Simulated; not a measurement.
# Data sheet: MoPt₂ (DFT)

MoPt₂:
```
CELL_PARAMETERS angstrom
     -1.66641     1.66641     4.11116
      1.66641    -1.66641     4.11116
      1.66641     1.66641    -4.11116
ATOMIC_POSITIONS crystal
  Mo 0.00000 0.00000 0.00000
  Pt 0.33379 0.33379 0.00000
  Pt 0.66621 0.66621 0.00000
```

Space group I4/mmm (No. 139), MoSi2 or CaC2 type; conventional cell a = b = 3.333 Å, c = 8.222 Å, α = β = γ = 90.00°.

Method: plane-wave PAW PBEsol. Structure relaxed to zero pressure with the same functional. Other levels are named where they apply.

Cell and energy:

```
Quantity                                                      Result
-----------------------------------------------------  -------------
Volume per atom                                             15.22 Å³
Density                                                  17.68 g/cm³
Formation energy from the elements (no fitted shifts)  -0.23 eV/atom
```

Electronic structure:

```
Item                                                                        Result
------------------------------------  --------------------------------------------
Electronic character                                             metallic (no gap)
Density of states at the Fermi level  0.38 states/eV per atom (mean over ±0.08 eV)
Gap with spin–orbit coupling                                       none (metallic)
```

Mechanics:

```
Quantity                              Value
----------------------------------  -------
Bulk modulus (Birch–Murnaghan fit)  290 GPa
Pressure derivative B′                  5.0
```

Phonons:

```
Item                                            Value
-----------------------------  ----------------------
Highest zone-centre frequency                5.26 THz
Zone-centre stability          no imaginary mode at Γ
```

A made-up cell: these elements were put on the sites of a structure type; neither database checked (COD, Materials Project) lists it. COD files the formula under space group No. 71, so this cell is another polymorph or a model. Its standing as an ambient phase is unchecked. The PBEsol relaxation kept the symmetry of its start. The run is not spin-polarised. As this level gives no gap, phonon frequencies hold no LO–TO term and depend on the k-mesh and smearing (Fermi–Dirac, 0.1 eV here). Axis ratios of metals converge slowly with the k-mesh, so a and c are less sure than the volume. The references are the lowest solids computed at this level, not always the standard phases. Scalar-relativistic: spin–orbit coupling is off unless named, which matters more the heavier the elements.

Potentials: the earlier of the program's two PAW sets. The files were generated under PBE; for other functionals the program regenerates the frozen cores, and for LDA and PBEsol the local potential too.
